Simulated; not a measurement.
Input:

Input:
```yaml
crystal:
  lattice:
    - [3.9897, 0.0, 0.0]
    - [0.0, 3.9897, 0.0]
    - [0.0, 0.0, 3.9897]
  atoms:
    - { symbol: K, position: [0.5, 0.5, 0.5] }
    - { symbol: Mg, position: [0.0, 0.0, 0.0] }
    - { symbol: F, position: [0.5, 0.0, 0.0] }
    - { symbol: F, position: [0.0, 0.5, 0.0] }
    - { symbol: F, position: [0.0, 0.0, 0.5] }
kpoints:
  mp_grid: { grid: [6, 6, 6] }
basis: { xc_grid: 2 }
hamiltonian:
  xc: pbesol
  pseudopotentials: { kind: paw }
scf:
  occupations: { method: gaussian, width: 0.05 }
relax:
  f_tol: 0.02
  max_steps: 150
  cell: {}
output: { eigenvalues: true }
```

Output (shortened):

```
Pseudopotential: K, paw, valence charge 9
Pseudopotential: Mg, paw, valence charge 10
Pseudopotential: F, paw, valence charge 7
Functional definition: PBEsol
Crystal: 5 atoms, lattice volume = 63.507 Å³
Basis set: ecut = 420 eV, 1237 PW (Γ), exchange–correlation on 54×54×54 points (8 copies of the dense FFT grid, shifted against one another)
Bands: 25, of which v1, the nominal top of the filled ones, is band 20 counted from 1 (19 counted from 0)
Symmetry: 48 space group operations
Space group: Pm-3m (ITA 221), of the structure as read, at distance tolerance 4.0e-5 Å
k-points: 20 of 216
SCF iter   1: F=—  HF=-5837.516223 eV  |F-HF|=—  |Δ(HF+E_count)|=         —  Δρ=1.37e-2  dr2=7.34e-2  ethr=1.77e-3  ⟨swp⟩=5.8  Hψ=2388  notcnv=0
preconditioner: auto → Resta (q_TF=auto, 2.526 Å⁻¹)
SCF iter   2: F=—  HF=-5837.492674 eV  |F-HF|=—  |Δ(HF+E_count)|=   2.35e-2  Δρ=2.35e-3  dr2=1.31e-3  ethr=1.84e-4  ⟨swp⟩=2.0  Hψ=1046  notcnv=0  defer=18
SCF iter   3: F=—  HF=-5837.492418 eV  |F-HF|=—  |Δ(HF+E_count)|=   2.56e-4  Δρ=9.00e-4  dr2=3.32e-4  ethr=3.29e-6  ⟨swp⟩=2.1  Hψ=776  notcnv=0  defer=18
SCF iter   4: F=—  HF=-5837.492455 eV  |F-HF|=—  |Δ(HF+E_count)|=   3.72e-5  Δρ=2.40e-4  dr2=2.42e-5  ethr=8.30e-7  ⟨swp⟩=2.0  Hψ=568  notcnv=0  defer=18
SCF iter   5: F=—  HF=-5837.492592 eV  |F-HF|=—  |Δ(HF+E_count)|=   1.37e-4  Δρ=3.74e-5  dr2=7.17e-7  ethr=6.05e-8  ⟨swp⟩=2.0  Hψ=835  notcnv=0  defer=18
SCF iter   6: F=-5837.492593 eV  HF=-5837.492593 eV  |F-HF|=6.36e-8  |Δ(HF+E_count)|=   8.23e-7  Δρ=7.56e-6  dr2=3.27e-8  ethr=2.50e-10  ⟨swp⟩=8.6  Hψ=2428  notcnv=0
SCF 1 converged in 6 iterations: F = -5837.492593 eV  dr2 = 3.27e-8
relax step   1: F+E_penalty+E_count = -5837.49259305 eV  Δ(F+E_penalty+E_count) = +0.000e0 eV  max|allowed force component| = 0.0 eV/Å  Δτ_max = 0.0000 Å  P = +0.093 GPa  Ω = 63.507 Å³  (6 SCF iters, dr2 threshold 1.00e-7 eV, accepted)
Crystal: 5 atoms, lattice volume = 63.542 Å³
iter 1 solved again at ethr=3.26e-9 eV; its pass at ethr=3.10e-3 eV (dr2=1.31e-6 eV) is discarded
SCF iter   1: F=—  HF=-5837.492351 eV  |F-HF|=—  |Δ(HF+E_count)|=         —  Δρ=4.91e-5  dr2=1.60e-6  ethr=3.26e-9  ⟨swp⟩=2.1  Hψ=2407  notcnv=0
preconditioner: auto → Resta (q_TF=auto, 2.526 Å⁻¹)
SCF iter   2: F=—  HF=-5837.492477 eV  |F-HF|=—  |Δ(HF+E_count)|=   1.26e-4  Δρ=3.37e-5  dr2=3.40e-7  ethr=3.26e-9  ⟨swp⟩=2.0  Hψ=900  notcnv=0
SCF iter   3: F=—  HF=-5837.492477 eV  |F-HF|=—  |Δ(HF+E_count)|=   3.07e-8  Δρ=1.36e-5  dr2=9.47e-8  ethr=8.50e-10  ⟨swp⟩=2.0  Hψ=676  notcnv=0
SCF iter   4: F=—  HF=-5837.492477 eV  |F-HF|=—  |Δ(HF+E_count)|=   2.01e-8  Δρ=8.35e-6  dr2=3.38e-8  ethr=2.37e-10  ⟨swp⟩=2.1  Hψ=792  notcnv=0
SCF iter   5: F=-5837.492477 eV  HF=-5837.492477 eV  |F-HF|=1.45e-9  |Δ(HF+E_count)|=   3.69e-9  Δρ=2.24e-6  dr2=3.58e-9  ethr=5.38e-11  ⟨swp⟩=4.0  Hψ=1673  notcnv=0
SCF 2 converged in 5 iterations: F = -5837.492477 eV  dr2 = 3.58e-9
relax step   2: F+E_penalty+E_count = -5837.49247730 eV  Δ(F+E_penalty+E_count) = +1.158e-4 eV  max|allowed force component| = 0.0 eV/Å  Δτ_max = 0.0000 Å  P = +0.048 GPa  Ω = 63.542 Å³  energy of the carried Pulay correction = -1.313e-4 eV  (5 SCF iters, dr2 …
Crystal: 5 atoms, lattice volume = 63.542 Å³
iter 1 solved again at ethr=1.84e-7 eV; its pass at ethr=3.10e-3 eV (dr2=7.38e-5 eV) is discarded
SCF iter   1: F=—  HF=-5837.492351 eV  |F-HF|=—  |Δ(HF+E_count)|=         —  Δρ=2.50e-5  dr2=1.65e-7  ethr=1.84e-7  ⟨swp⟩=3.0  Hψ=3590  notcnv=0
preconditioner: auto → Resta (q_TF=auto, 2.526 Å⁻¹)
SCF iter   2: F=—  HF=-5837.492477 eV  |F-HF|=—  |Δ(HF+E_count)|=   1.26e-4  Δρ=1.81e-5  dr2=9.45e-8  ethr=4.13e-10  ⟨swp⟩=3.1  Hψ=1206  notcnv=0
SCF iter   3: F=—  HF=-5837.492477 eV  |F-HF|=—  |Δ(HF+E_count)|=   3.36e-8  Δρ=8.72e-6  dr2=1.84e-8  ethr=2.36e-10  ⟨swp⟩=2.2  Hψ=861  notcnv=0
SCF iter   4: F=—  HF=-5837.492477 eV  |F-HF|=—  |Δ(HF+E_count)|=   6.48e-9  Δρ=3.99e-6  dr2=3.40e-9  ethr=4.60e-11  ⟨swp⟩=2.0  Hψ=780  notcnv=0
SCF iter   5: F=—  HF=-5837.492477 eV  |F-HF|=—  |Δ(HF+E_count)|=  2.27e-11  Δρ=5.74e-7  dr2=5.02e-11  ethr=8.50e-12  ⟨swp⟩=2.1  Hψ=900  notcnv=0
SCF iter   6: F=-5837.492477 eV  HF=-5837.492477 eV  |F-HF|=4.55e-12  |Δ(HF+E_count)|=  8.82e-11  Δρ=1.11e-7  dr2=4.14e-12  ethr=1.00e-12  ⟨swp⟩=4.0  Hψ=1665  notcnv=0
SCF 3 converged in 6 iterations: F = -5837.492477 eV  dr2 = 4.14e-12
relax step   3: F+E_penalty+E_count = -5837.49247730 eV  Δ(F+E_penalty+E_count) = -1.210e-9 eV  max|allowed force component| = 0.0 eV/Å  Δτ_max = 0.0000 Å  P = +0.052 GPa  Ω = 63.542 Å³  stress off target by 5.17e-2 GPa  SCF on the basis re-selected at this …
basis re-selected at this cell: Δ(F+E_penalty+E_count) = -1.210e-9 eV, ΔP = +0.004 GPa vs the last step
Crystal: 5 atoms, lattice volume = 63.583 Å³
iter 1 solved again at ethr=3.86e-9 eV; its pass at ethr=3.10e-3 eV (dr2=1.54e-6 eV) is discarded
SCF iter   1: F=—  HF=-5837.492203 eV  |F-HF|=—  |Δ(HF+E_count)|=         —  Δρ=5.35e-5  dr2=1.92e-6  ethr=3.86e-9  ⟨swp⟩=2.1  Hψ=2412  notcnv=0
preconditioner: auto → Resta (q_TF=auto, 2.525 Å⁻¹)
SCF iter   2: F=—  HF=-5837.492332 eV  |F-HF|=—  |Δ(HF+E_count)|=   1.29e-4  Δρ=3.59e-5  dr2=3.79e-7  ethr=3.86e-9  ⟨swp⟩=2.0  Hψ=900  notcnv=0
SCF iter   3: F=—  HF=-5837.492332 eV  |F-HF|=—  |Δ(HF+E_count)|=   8.85e-8  Δρ=1.40e-5  dr2=1.03e-7  ethr=9.48e-10  ⟨swp⟩=2.0  Hψ=674  notcnv=0
SCF iter   4: F=—  HF=-5837.492332 eV  |F-HF|=—  |Δ(HF+E_count)|=   2.10e-8  Δρ=4.65e-6  dr2=1.27e-8  ethr=2.57e-10  ⟨swp⟩=2.9  Hψ=876  notcnv=0
SCF iter   5: F=-5837.492332 eV  HF=-5837.492332 eV  |F-HF|=5.24e-10  |Δ(HF+E_count)|=   4.05e-9  Δρ=1.78e-6  dr2=1.30e-9  ethr=1.67e-11  ⟨swp⟩=4.0  Hψ=1672  notcnv=0
SCF 4 converged in 5 iterations: F = -5837.492332 eV  dr2 = 1.30e-9
relax step   4: F+E_penalty+E_count = -5837.49233198 eV  Δ(F+E_penalty+E_count) = +1.453e-4 eV  max|allowed force component| = 0.0 eV/Å  Δτ_max = 0.0000 Å  P = +0.002 GPa  Ω = 63.583 Å³  energy of the carried Pulay correction = -1.522e-4 eV  (5 SCF iters, dr2 …
Crystal: 5 atoms, lattice volume = 63.583 Å³
iter 1 solved again at ethr=1.94e-7 eV; its pass at ethr=3.10e-3 eV (dr2=7.74e-5 eV) is discarded
SCF iter   1: F=—  HF=-5837.492781 eV  |F-HF|=—  |Δ(HF+E_count)|=         —  Δρ=4.02e-5  dr2=2.88e-7  ethr=1.94e-7  ⟨swp⟩=3.0  Hψ=3584  notcnv=0
preconditioner: auto → Resta (q_TF=auto, 2.525 Å⁻¹)
SCF iter   2: F=—  HF=-5837.492909 eV  |F-HF|=—  |Δ(HF+E_count)|=   1.29e-4  Δρ=2.22e-5  dr2=1.54e-7  ethr=7.20e-10  ⟨swp⟩=3.1  Hψ=1019  notcnv=0
SCF iter   3: F=—  HF=-5837.492909 eV  |F-HF|=—  |Δ(HF+E_count)|=   3.88e-8  Δρ=1.25e-5  dr2=3.13e-8  ethr=3.85e-10  ⟨swp⟩=3.0  Hψ=966  notcnv=0
SCF iter   4: F=—  HF=-5837.492909 eV  |F-HF|=—  |Δ(HF+E_count)|=   5.99e-9  Δρ=3.66e-6  dr2=2.35e-9  ethr=7.83e-11  ⟨swp⟩=2.0  Hψ=868  notcnv=0
SCF iter   5: F=—  HF=-5837.492909 eV  |F-HF|=—  |Δ(HF+E_count)|=   2.19e-9  Δρ=2.58e-6  dr2=1.62e-9  ethr=5.88e-12  ⟨swp⟩=2.8  Hψ=777  notcnv=0
SCF iter   6: F=—  HF=-5837.492909 eV  |F-HF|=—  |Δ(HF+E_count)|=  9.15e-10  Δρ=7.89e-7  dr2=1.51e-10  ethr=4.04e-12  ⟨swp⟩=2.0  Hψ=788  notcnv=0
SCF iter   7: F=-5837.492909 eV  HF=-5837.492909 eV  |F-HF|=3.73e-11  |Δ(HF+E_count)|=  1.73e-11  Δρ=4.48e-7  dr2=4.87e-11  ethr=1.00e-12  ⟨swp⟩=4.0  Hψ=1646  notcnv=0
SCF 5 converged in 7 iterations: F = -5837.492909 eV  dr2 = 4.87e-11
relax step   5: F+E_penalty+E_count = -5837.49290919 eV  Δ(F+E_penalty+E_count) = -5.772e-4 eV  max|allowed force component| = 0.0 eV/Å  Δτ_max = 0.0000 Å  P = +0.006 GPa  Ω = 63.583 Å³  stress off target by 6.40e-3 GPa  SCF on the basis re-selected at this …
basis re-selected at this cell: Δ(F+E_penalty+E_count) = -5.772e-4 eV, ΔP = +0.004 GPa vs the last step
the relaxation is at rest under the 48 symmetry operations that the run kept from its start: a minimum is not shown …
SCF converged after 7 iterations
Free energy (F): -5837.492909 eV
Harris-Foulkes:  -5837.492909 eV  (|F-HF|=3.73e-11)
Internal energy: -5837.492909 eV  (E = F + TS)
E sigma→0 (E₀):  -5837.492909 eV
Fermi energy:    6.264921 eV
--- Per-component energies (eV) ---
  E_band       = -502.326387
  E_kinetic    = 953.612219
  E_local      = -3733.729327  (includes V_loc(G=0)·N_el)
  E_nonlocal   = 330.536705
  E_hartree    = 1354.774488
  E_xc         = -400.896313
  E_vxc        = -508.901385  (∫ρ·V_xc dr)
  E_paw        = -1624.129975  (= ΣΔE_a)
  E_vpaw       = -253.399677  (= ΣTr[D̂ρ^β])
  E_aug_tail   = 0.006078  (compensation charges beyond the density's cutoff)
  E_ewald      = -2717.960859
  E_core_change = 0.294075  (= ΣΔE_core)
  E_smearing   =  0.000000  (= −TS)
  E_closure    =  0.000000  (closes the sum)
  Σ components = -5837.492909   (vs F -5837.492909, Δ=0.00e0)
  [band-id]    e_kinetic+e_local+e_nonlocal+2·e_hartree+e_vxc+e_vpaw+e_augmentation_tail = -502.326412   (vs E_band -502.326387, Δ=-2.43e-5)
--- Forces (eV/Å), atoms counted from 1 ---
  atom   1  K      0.00000000     0.00000000     0.00000000
  atom   2  Mg     0.00000000     0.00000000     0.00000000
  atom   3  F      0.00000000     0.00000000     0.00000000
  atom   4  F      0.00000000     0.00000000     0.00000000
  atom   5  F      0.00000000     0.00000000     0.00000000
  max |Σ_I F_I| component: 0.0 eV/Å
--- Stress (GPa, compression-positive) ---
        0.006395       0.000000       0.000000
        0.000000       0.006395       0.000000
        0.000000       0.000000       0.006395
  P = ⅓ Tr σ = 0.0064 GPa (0.064 kbar)
--- Band table (eV; the first three rows and the last of 20) ---
  k-point 0: bands = ["-67.6627", "-34.6192", "-34.6192", "-34.6192", "-22.7677", "-17.2882", "-16.6269", "-16.6269", "-6.3337", "-6.3337", "-6.3337", "0.2833", "0.2833", "0.2833", "2.0770", "2.0770", "2.0770", "2.3834", "2.3834", "2.3834", "9.8227", …
  k-point 1: bands = ["-67.6627", "-34.6210", "-34.6192", "-34.6192", "-22.7604", "-17.2563", "-16.6604", "-16.6247", "-6.3299", "-6.3195", "-6.3195", "0.3025", "0.3139", "0.3139", "2.0115", "2.0195", "2.0195", "2.1206", "2.3300", "2.3300", "10.3078", …
  k-point 2: bands = ["-67.6627", "-34.6247", "-34.6191", "-34.6191", "-22.7456", "-17.1811", "-16.7387", "-16.6204", "-6.3223", "-6.2906", "-6.2906", "0.3809", "0.3809", "0.4019", "1.5744", "1.8866", "1.9000", "1.9000", "2.2256", "2.2256", "11.4895", …
  k-point 19: bands = ["-67.6625", "-34.6260", "-34.6260", "-34.6260", "-22.7036", "-16.7889", "-16.7889", "-16.7889", "-6.5260", "-6.5260", "-6.5260", "-1.2094", "1.0257", "1.0257", "1.0257", "1.5921", "1.5921", "2.7067", "2.7067", "2.7067", "13.0131", …
--- Relaxed structure (3 steps of the walk, 3 accepted, 2 SCFs on fresh bases) ---
  F+E_penalty+E_count = -5837.49290919 eV   max|allowed force component| = 0.0 eV/Å   (the final SCF, on the basis selected at the relaxed cell)
  cell:  # Å, volume = 63.5829 Å³
    - [3.9912918885054642, 0.0, 0.0]
    - [0.0, 3.9912918885054642, 0.0]
    - [0.0, 0.0, 3.9912918885054642]
  atoms:
    - { symbol: K, position: [0.5, 0.5, 0.5] }
    - { symbol: Mg, position: [0.0, 0.0, 0.0] }
    - { symbol: F, position: [0.5, 0.0, 0.0] }
    - { symbol: F, position: [0.0, 0.5, 7.856860406432369e-40] }
    - { symbol: F, position: [0.0, 0.0, 0.5] }
```

Cost: about 7 core-seconds (a rough figure) on shared cores.

Symmetry was held in the PBEsol relaxation.

Potentials: the later of the program's two PAW sets.

The program is a plane-wave DFT code.
